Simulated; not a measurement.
Question: Formation energy from PBE minus that from PBEsol (eV/atom), each on its own relaxed cell (plane waves, PAW; no spin–orbit coupling, no Hubbard U), over 24 phases of the class «rare-earth compounds»: what sign and size do you expect?

Answer: Mean 0.03 eV/atom, median 0.03 eV/atom, mean absolute 0.04 eV/atom; eight in ten lie between -0.03 and 0.09 eV/atom, and 75 % are above zero.

Some cases that may be named, with their rank among the 24 from the lowest: LaB6, Pm-3m (La on 1a, B on 6f) 0.00 eV/atom (rank 8); CeO2, fluorite 0.05 eV/atom (rank 18); La2WN4, I4/mmm (La on 4e, W on 2a, N on 4e, N on 4c) 0.14 eV/atom (rank 23).

The phases are those computed here (of each formula those with measured values and the lowest at some level), not a balanced benchmark, and neither functional is the truth. Pairs that end in unlike spin orders or unlike minima (c/a over 6 % apart, 30 % for weakly bound crystals), magnets with 4f shells, solids of gases and phases set aside for tests are left out.

1 hold 4f electrons in the valence, where a lower state may exist.

With the 4f shell in the valence, where a lower state may exist: CeO2, fluorite. Typed or built starts, not in the databases checked: La2WN4, I4/mmm (La on 4e, W on 2a, N on 4e, N on 4c). Began spin-polarised and lost the moments: CeO2, fluorite with PBE; La2WN4, I4/mmm (La on 4e, W on 2a, N on 4e, N on 4c) with PBE; La2WN4, I4/mmm (La on 4e, W on 2a, N on 4e, N on 4c) with PBEsol. All cells were relaxed under the symmetry of their starts (and spin orders); stability against distortions was not tested throughout. Named crystals with no word on spin ran without spin polarisation. No Hubbard U is applied. Scalar-relativistic: spin–orbit coupling is off unless named, which matters more the heavier the elements.

Potentials: the later of the program's two PAW sets.

The program is a plane-wave DFT code.

Formation energies count from the lowest solids of the elements computed at the same level, not from gases.
